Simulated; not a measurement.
Input file for the program:

Input:
```yaml
crystal:
  lattice:
    - [4.5226036715, 0.0, 0.0]
    - [0.0, 4.5226036715, 0.0]
    - [0.0, 0.0, 4.5226036715]
  atoms:
    - { symbol: Sc, position: [0.0, 0.5, 0.5] }
    - { symbol: Sc, position: [0.5, 0.0, 0.5] }
    - { symbol: Sc, position: [0.5, 0.5, 0.0] }
    - { symbol: Sn, position: [0.0, 0.0, 0.0] }
    - { symbol: C, position: [0.5, 0.5, 0.5] }
kpoints:
  mp_grid: { grid: [9, 9, 9] }
hamiltonian:
  xc: r2scan
  pseudopotentials: { kind: paw }
scf:
  occupations: { method: gaussian, width: 0.05 }
relax:
  f_tol: 0.01
  max_steps: 60
  cell: { stress_tol: 0.015 }
output: { eigenvalues: true }
```

Output (shortened):

```
Pseudopotential: Sc, paw, valence charge 11
Pseudopotential: Sn, paw, valence charge 14
Pseudopotential: C, paw, valence charge 4
Functional definition: r2SCAN
Crystal: 5 atoms, lattice volume = 92.505 Å³
Basis set: ecut = 500 eV, 2325 PW (Γ), exchange–correlation on 144×144×144 points (64 copies of the dense FFT grid, shifted against one another)
Bands: 31, of which v1, the nominal top of the filled ones, is band 26 counted from 1 (25 counted from 0)
Symmetry: 48 space group operations
Space group: Pm-3m (ITA 221), of the structure as read, at distance tolerance 4.5e-5 Å
k-points: 35 of 729
SCF iter   1: F=—  HF=-12716.518138 eV  |F-HF|=—  |Δ(HF+E_count)|=         —  Δρ=9.16e-3  dr2=9.94e-2  dr2_τ=1.12e-1  ethr=1.77e-3  ⟨swp⟩=5.4  Hψ=4422  notcnv=0
preconditioner: auto → Kerker (q_TF=auto, 2.471 Å⁻¹)
SCF iter   2: F=—  HF=-12716.637059 eV  |F-HF|=—  |Δ(HF+E_count)|=   1.19e-1  Δρ=4.56e-3  dr2=3.21e-2  dr2_τ=5.48e-4  ethr=1.95e-4  ⟨swp⟩=2.6  Hψ=2223  notcnv=0  defer=21
SCF iter   3: F=—  HF=-12716.632264 eV  |F-HF|=—  |Δ(HF+E_count)|=   4.79e-3  Δρ=1.34e-3  dr2=3.79e-3  dr2_τ=2.92e-4  ethr=6.30e-5  ⟨swp⟩=2.1  Hψ=1500  notcnv=0  defer=21
SCF iter   4: F=—  HF=-12716.631956 eV  |F-HF|=—  |Δ(HF+E_count)|=   3.08e-4  Δρ=6.94e-4  dr2=7.16e-4  dr2_τ=1.03e-4  ethr=7.44e-6  ⟨swp⟩=2.0  Hψ=1366  notcnv=0  defer=21
SCF iter   5: F=—  HF=-12716.631848 eV  |F-HF|=—  |Δ(HF+E_count)|=   1.08e-4  Δρ=2.09e-4  dr2=4.80e-5  dr2_τ=9.66e-7  ethr=1.40e-6  ⟨swp⟩=2.0  Hψ=1369  notcnv=0  defer=21
SCF iter   6: F=—  HF=-12716.631848 eV  |F-HF|=—  |Δ(HF+E_count)|=   5.17e-7  Δρ=3.94e-5  dr2=2.32e-6  dr2_τ=6.39e-8  ethr=9.42e-8  ⟨swp⟩=2.0  Hψ=1367  notcnv=0  defer=21
SCF iter   7: F=—  HF=-12716.631848 eV  |F-HF|=—  |Δ(HF+E_count)|=   2.55e-7  Δρ=1.45e-5  dr2=3.70e-7  dr2_τ=7.58e-9  ethr=4.54e-9  ⟨swp⟩=2.0  Hψ=1321  notcnv=0  defer=21
SCF iter   8: F=-12716.631848 eV  HF=-12716.631848 eV  |F-HF|=1.42e-10  |Δ(HF+E_count)|=   3.16e-9  Δρ=3.03e-6  dr2=6.48e-9  dr2_τ=5.05e-10  ethr=1.96e-10  ⟨swp⟩=8.1  Hψ=4079  notcnv=0
SCF 1 converged in 8 iterations: F = -12716.631848 eV  dr2 = 6.48e-9
relax step   1: F+E_penalty+E_count = -12716.63184844 eV  Δ(F+E_penalty+E_count) = +0.000e0 eV  max|allowed force component| = 0.0 eV/Å  Δτ_max = 0.0000 Å  P = -0.017 GPa  Ω = 92.505 Å³  (8 SCF iters, dr2 threshold 1.00e-7 eV, accepted)
Crystal: 5 atoms, lattice volume = 92.482 Å³
iter 1 solved again at ethr=4.21e-9 eV; its pass at ethr=3.10e-3 eV (dr2=2.15e-6 eV) is discarded
SCF iter   1: F=—  HF=-12716.631855 eV  |F-HF|=—  |Δ(HF+E_count)|=         —  Δρ=3.04e-5  dr2=2.17e-6  dr2_τ=1.69e-6  ethr=4.21e-9  ⟨swp⟩=2.9  Hψ=5986  notcnv=0
preconditioner: auto → Kerker (q_TF=auto, 2.471 Å⁻¹)
SCF iter   2: F=—  HF=-12716.631858 eV  |F-HF|=—  |Δ(HF+E_count)|=   2.61e-6  Δρ=1.28e-5  dr2=5.22e-7  dr2_τ=1.53e-8  ethr=4.21e-9  ⟨swp⟩=2.1  Hψ=1403  notcnv=0
SCF iter   3: F=—  HF=-12716.631858 eV  |F-HF|=—  |Δ(HF+E_count)|=   1.10e-7  Δρ=4.57e-6  dr2=3.61e-8  dr2_τ=1.08e-9  ethr=1.02e-9  ⟨swp⟩=2.0  Hψ=1382  notcnv=0
SCF iter   4: F=—  HF=-12716.631858 eV  |F-HF|=—  |Δ(HF+E_count)|=   7.18e-9  Δρ=1.39e-6  dr2=6.54e-9  dr2_τ=3.09e-10  ethr=7.08e-11  ⟨swp⟩=2.0  Hψ=1377  notcnv=0
SCF iter   5: F=-12716.631858 eV  HF=-12716.631858 eV  |F-HF|=1.46e-11  |Δ(HF+E_count)|=   1.22e-9  Δρ=3.97e-7  dr2=1.39e-10  dr2_τ=4.26e-12  ethr=1.40e-12  ⟨swp⟩=3.2  Hψ=3788  notcnv=0
SCF 2 converged in 5 iterations: F = -12716.631858 eV  dr2 = 1.39e-10
relax step   2: F+E_penalty+E_count = -12716.63185772 eV  Δ(F+E_penalty+E_count) = -9.280e-6 eV  max|allowed force component| = 0.0 eV/Å  Δτ_max = 0.0000 Å  P = +0.010 GPa  Ω = 92.482 Å³  energy of the carried Pulay correction = +8.800e-6 eV  (5 SCF iters, …
Crystal: 5 atoms, lattice volume = 92.482 Å³
iter 1 solved again at ethr=1.07e-7 eV; its pass at ethr=3.10e-3 eV (dr2=5.43e-5 eV) is discarded
SCF iter   1: F=—  HF=-12716.631847 eV  |F-HF|=—  |Δ(HF+E_count)|=         —  Δρ=7.44e-7  dr2=1.76e-10  dr2_τ=4.49e-10  ethr=1.07e-7  ⟨swp⟩=3.6  Hψ=7108  notcnv=0
preconditioner: auto → Kerker (q_TF=auto, 2.471 Å⁻¹)
SCF iter   2: F=—  HF=-12716.631847 eV  |F-HF|=—  |Δ(HF+E_count)|=   8.28e-7  Δρ=5.60e-7  dr2=1.17e-10  dr2_τ=3.42e-11  ethr=1.00e-12  ⟨swp⟩=4.0  Hψ=2881  notcnv=0
SCF iter   3: F=—  HF=-12716.631847 eV  |F-HF|=—  |Δ(HF+E_count)|=  2.55e-11  Δρ=2.26e-7  dr2=3.72e-11  dr2_τ=3.03e-12  ethr=1.00e-12  ⟨swp⟩=1.0  Hψ=1085  notcnv=0
SCF iter   4: F=—  HF=-12716.631847 eV  |F-HF|=—  |Δ(HF+E_count)|=  9.09e-12  Δρ=1.00e-7  dr2=1.08e-11  dr2_τ=1.44e-12  ethr=1.00e-12  ⟨swp⟩=1.0  Hψ=1085  notcnv=0
SCF iter   5: F=-12716.631847 eV  HF=-12716.631847 eV  |F-HF|=3.64e-12  |Δ(HF+E_count)|=  1.82e-12  Δρ=3.18e-8  dr2=1.91e-12  dr2_τ=9.20e-14  ethr=1.00e-12  ⟨swp⟩=6.1  Hψ=3875  notcnv=0
SCF 3 converged in 5 iterations: F = -12716.631847 eV  dr2 = 1.91e-12
relax step   3: F+E_penalty+E_count = -12716.63184653 eV  Δ(F+E_penalty+E_count) = +1.120e-5 eV  max|allowed force component| = 0.0 eV/Å  Δτ_max = 0.0000 Å  P = +0.010 GPa  Ω = 92.482 Å³  stress off target by 1.02e-2 GPa  SCF on the basis re-selected at this …
basis re-selected at this cell: Δ(F+E_penalty+E_count) = +1.120e-5 eV, ΔP =  0.000 GPa vs the last step
the relaxation is at rest under the 48 symmetry operations that the run kept from its start: a minimum is not shown …
SCF converged after 5 iterations
Stability not checked: this state was not tested for a lower state beside it, because too few of the mixer's solves of this state at the end of the SCF gave a …
Free energy (F): -12716.631847 eV
Harris-Foulkes:  -12716.631847 eV  (|F-HF|=3.64e-12)
Internal energy: -12716.628483 eV  (E = F + TS)
E sigma→0 (E₀):  -12716.630165 eV
Entropy (-TS):   -0.003364 eV (-0.673 meV/atom)
Fermi energy:    12.058203 eV
--- Per-component energies (eV) ---
  E_band       = -517.293077
  E_kinetic    = 1064.395163
  E_local      = -3134.698119  (includes V_loc(G=0)·N_el)
  E_nonlocal   = 237.002848
  E_hartree    = 1308.416093
  E_xc         = -726.399316
  E_vxc        = -600.135910  (∫ρ·V_xc dr)
  E_paw        = -7154.339023  (= ΣΔE_a)
  E_vpaw       = -738.815505  (= ΣTr[D̂ρ^β])
  E_aug_tail   = 0.000019  (compensation charges beyond the density's cutoff)
  E_vtau       = 38.126251  (kinetic-family band-sum trace: ∫τ·v_τ [+ j·A + Jᵃ·Aᵃ] dr)
  E_ewald      = -4311.001218
  E_core_change = -0.004930  (= ΣΔE_core)
  E_smearing   = -0.003364  (= −TS)
  E_closure    = 0.000000  (closes the sum)
  Σ components = -12716.631847   (vs F -12716.631847, Δ=0.00e0)
  [band-id]    e_kinetic+e_local+e_nonlocal+2·e_hartree+e_vxc+e_vpaw+e_augmentation_tail+e_vtau = -517.293068   (vs E_band -517.293077, Δ=9.79e-6)
--- Forces (eV/Å), atoms counted from 1 ---
  atom   1  Sc     0.00000000     0.00000000     0.00000000
  atom   2  Sc     0.00000000     0.00000000     0.00000000
  atom   3  Sc     0.00000000     0.00000000     0.00000000
  atom   4  Sn     0.00000000     0.00000000     0.00000000
  atom   5  C      0.00000000     0.00000000     0.00000000
  max |Σ_I F_I| component: 0.0 eV/Å
--- Stress (GPa, compression-positive) ---
        0.010193       0.000000       0.000000
        0.000000       0.010193       0.000000
        0.000000       0.000000       0.010193
  P = ⅓ Tr σ = 0.0102 GPa (0.102 kbar)
--- Band table (eV; the first three rows and the last of 35) ---
  k-point 0: bands = ["-39.7465", "-39.6634", "-39.6634", "-17.5680", "-17.5680", "-17.5680", "-17.4085", "-17.4085", "-17.4085", "-17.1554", "-17.1554", "-17.1554", "-9.8511", "-9.8511", "-9.8511", "-9.8436", "-9.8436", "0.3667", "3.1833", "9.8564", …
  k-point 1: bands = ["-39.7443", "-39.6656", "-39.6634", "-17.5623", "-17.5623", "-17.5608", "-17.4106", "-17.4106", "-17.4095", "-17.1664", "-17.1595", "-17.1595", "-9.8510", "-9.8505", "-9.8505", "-9.8430", "-9.8423", "0.4384", "3.2319", "9.4048", …
  k-point 2: bands = ["-39.7380", "-39.6719", "-39.6633", "-17.5464", "-17.5464", "-17.5402", "-17.4168", "-17.4168", "-17.4120", "-17.1962", "-17.1699", "-17.1699", "-9.8509", "-9.8490", "-9.8490", "-9.8416", "-9.8388", "0.6326", "3.3552", "8.6530", …
  k-point 34: bands = ["-39.6922", "-39.6897", "-39.6897", "-17.6370", "-17.5862", "-17.5850", "-17.5850", "-17.3063", "-17.3063", "-17.3047", "-17.0773", "-17.0773", "-9.8541", "-9.8541", "-9.8541", "-9.8273", "-9.8273", "2.3241", "4.2669", "7.6132", …
--- Relaxed structure (2 steps of the walk, 2 accepted, 1 SCFs on fresh bases) ---
  F+E_penalty+E_count = -12716.63184653 eV   max|allowed force component| = 0.0 eV/Å   (the final SCF, on the basis selected at the relaxed cell)
  cell:  # Å, volume = 92.4818 Å³
    - [4.522224812298968, 0.0, 0.0]
    - [0.0, 4.522224812298968, 0.0]
    - [0.0, 0.0, 4.522224812298968]
  atoms:
    - { symbol: Sc, position: [0.0, 0.5, 0.5] }
    - { symbol: Sc, position: [0.5, 0.0, 0.5] }
    - { symbol: Sc, position: [0.5, 0.5, -1.7327693458672586e-40] }
    - { symbol: Sn, position: [0.0, 0.0, 0.0] }
    - { symbol: C, position: [0.5, 0.5, 0.5] }
```

Cost: roughly 21 core-seconds on shared cores.

The first step of the workflow began from a Materials Project structure, measured or hypothetical; the Crystallography Open Database copy checked does not list it. Its standing as an ambient phase is unchecked. The r²SCAN relaxation kept the symmetry of its start; whether a distortion lowers the energy is not shown. The run is not spin-polarised. Scalar-relativistic: spin–orbit coupling is off unless named, which matters more the heavier the elements.

Potentials: the later of the program's two PAW sets.

The program is a plane-wave DFT code.
